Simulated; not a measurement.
NaCl (rock salt), relaxed and computed with several functionals (plane waves, PAW).

```
functional  a (Å)  gap (eV)  ΔH_f (eV/atom)  B₀ by P(V) fit (GPa)  K_Hill (GPa)  G_Hill (GPa)  electron conductivity mass (mₑ)  Θ_D (K)
----------  -----  --------  --------------  --------------------  ------------  ------------  -------------------------------  -------
PBE         5.696      5.00           -1.82                  23.6          23.7          14.3                             0.40      302
PBEsol      5.601      5.01           -1.80                  25.8          25.9          15.3                             0.39      311
r²SCAN      5.608      5.97           -2.04                  27.5          27.5          17.1                             0.40      328
```

All cells were relaxed under the symmetry of their starts (and spin orders); stability against distortions was not tested throughout.

Potentials: the later of the program's two PAW sets.

The program is a plane-wave DFT code.

Formation energies count from the lowest solids of the elements computed at the same level, not from gases.
